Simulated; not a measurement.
CdSnN₂:
```
CdSnN2
1.0
    1.62524     0.93833     5.52559
   -1.62524     0.93833     5.52559
    0.00000    -1.87666     5.52559
Cd Sn N
1 1 2
Direct
  0.00000   0.00000   0.00000
  0.50000   0.50000   0.50000
  0.76117   0.76117   0.76117
  0.23883   0.23883   0.23883
```

Relaxed with PBEsol. Special points in fractions of this cell's reciprocal vectors: Γ (0.000, 0.000, 0.000); T (0.500, 0.500, 0.500); H2 (0.814, 0.186, 0.500); H0 (0.500, -0.186, 0.186); L (0.500, 0.000, 0.000); S0 (0.343, -0.343, 0.000); S2 (0.657, 0.000, 0.343); F (0.500, 0.000, 0.500).

Q: List the band energies nearest the Fermi level at these points for plane-wave PAW PBEsol.

A: In eV from the Fermi level; about four levels below and three above (degenerate sets whole), none deeper than 8.9 eV; points with the same levels are listed once.

```tsv
k	below	above
Γ	-1.13 -1.13 -0.29 -0.29 -0.18	3.14 6.59 8.05 8.05
T	-0.74 -0.74 -0.73 -0.73	2.40 3.14 6.06
H2	-4.18 -3.36 -1.39 -1.32	3.88 4.07 6.43
L	-2.51 -2.49 -2.35 -1.12	2.83 3.92 5.85
S0	-4.57 -3.31 -1.51 -1.27	3.64 4.80 5.95
F	-3.11 -2.85 -0.16 -0.14	0.88 2.96 6.65
```

Space group R-3m. The start of the workflow was typed in or built on a structure type; neither database checked (COD, Materials Project) lists it. Its standing as an ambient phase is unchecked. The PBEsol relaxation kept the symmetry of its start; whether a distortion lowers the energy is not shown. Its formation energy is positive at this level, so the cell may be metastable or incomplete. The Fermi level of a semimetal is unsure by some 0.05 eV on such meshes. Spin–orbit coupling is left out wherever it is not named.

Potentials: the later of the program's two PAW sets.
